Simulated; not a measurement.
HfBrN:
```
CELL_PARAMETERS angstrom
      3.56214     0.00000     0.00000
      0.00000     4.10158     0.00000
      0.00000     0.00000     8.78087
ATOMIC_POSITIONS crystal
  Hf 0.50000 0.00000 0.09815
  Hf 0.00000 0.50000 0.90185
  Br 0.50000 0.50000 0.66566
  Br 0.00000 0.00000 0.33434
  N  0.50000 0.50000 0.03450
  N  0.00000 0.00000 0.96550
```

Relaxed with r²SCAN+D4.

### Question
Give charges and volumes of the independent atoms from Bader basins, r²SCAN+D4 in a plane-wave PAW code.

### Answer


| atom | Bader charge (e) | Bader volume (Å³) |
|---|---|---|
| Hf1 | +2.42 | 11.4 |
| Br3 | -0.66 | 37.6 |
| N5 | -1.76 | 15.0 |

Space group Pmmn. The first step of the workflow began from a Materials Project structure, measured or hypothetical; the Crystallography Open Database files this formula in space group No. 59, but the cells were not matched. Its standing as an ambient phase is unchecked. The r²SCAN+D4 relaxation kept the symmetry of its start; whether a distortion lowers the energy is not shown. No spin polarisation was allowed. Scalar-relativistic: spin–orbit coupling is off unless named, which matters more the heavier the elements.

Potentials: the later of the program's two PAW sets.
